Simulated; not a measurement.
NaNbO₃:
```
NaNbO3
1.0
    3.97618     0.00000     0.00000
    0.00000     3.97618     0.00000
    0.00000     0.00000     3.97618
Na Nb O
1 1 3
Direct
  0.00000   0.00000   0.00000
  0.50000   0.50000   0.50000
  0.00000   0.50000   0.50000
  0.50000   0.50000   0.00000
  0.50000   0.00000   0.50000
```

Tensor components refer to the Cartesian frame of this cell.

Task: Give the high-frequency dielectric tensor and the Born effective charge tensors of the independent atoms from DFPT, plane-wave PAW PBE.

Result: 
ε∞:
```
6.13  0.00  0.00
0.00  6.13  0.00
0.00  0.00  6.13
```
Z* of atom 1 (Na), rows: field, columns: displacement, in e:
```
1.13  0.00  0.00
0.00  1.13  0.00
0.00  0.00  1.13
```
Z* of atom 2 (Nb), rows: field, columns: displacement, in e:
```
9.52  0.00  0.00
0.00  9.52  0.00
0.00  0.00  9.52
```
Z* of atom 3 (O), rows: field, columns: displacement, in e:
```
-7.33   0.00   0.00
 0.00  -1.66   0.00
 0.00   0.00  -1.66
```

Static charges for comparison (Bader): Na1 +0.90, Nb2 +2.78, O3 -1.23 e. Born charges measure polarisation by displacement and can exceed these by far.

Space group Pm-3m (cubic perovskite). This is a known high-temperature phase of the composition, computed here at zero pressure and temperature. The cell was relaxed with PBE under the symmetry of its start. At this level the phase is dynamically unstable (imaginary phonons). The run is not spin-polarised. Scalar-relativistic: spin–orbit coupling is off unless named, which matters more the heavier the elements.

Potentials: the later of the program's two PAW sets.
